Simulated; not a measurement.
An input:

Input:
```yaml
crystal:
  lattice:
    - [4.028843, 0.0, 0.0]
    - [0.0, 4.028843, 0.0]
    - [0.0, 0.0, 4.028843]
  atoms:
    - { symbol: K, position: [0.0, 0.0, 0.0] }
    - { symbol: Ta, position: [0.5, 0.5, 0.5] }
    - { symbol: O, position: [0.0, 0.5, 0.5] }
    - { symbol: O, position: [0.5, 0.5, 0.0] }
    - { symbol: O, position: [0.5, 0.0, 0.5] }
kpoints:
  mp_grid: { grid: [6, 6, 6] }
basis: { xc_grid: 2 }
hamiltonian:
  xc: pbe
  pseudopotentials: { kind: paw }
scf:
  occupations: { method: gaussian, width: 0.05 }
relax:
  f_tol: 0.02
  max_steps: 150
  cell: {}
output: { eigenvalues: true }
```

Question: How many symmetry operations and irreducible k-points will the run report?

Answer: 48 operations, 20 of 216 k-points.

Question: With a cutoff of 420 eV, how many plane waves at Γ?

Answer: 1309.

It took around 10 core-seconds (rough) on shared server cores.

Space group Pm-3m (cubic perovskite). The cell was relaxed with PBE under the symmetry of its start. The run is not spin-polarised. Scalar-relativistic: spin–orbit coupling is off unless named, which matters more the heavier the elements.

Potentials: the later of the program's two PAW sets.

The program is a plane-wave DFT code.
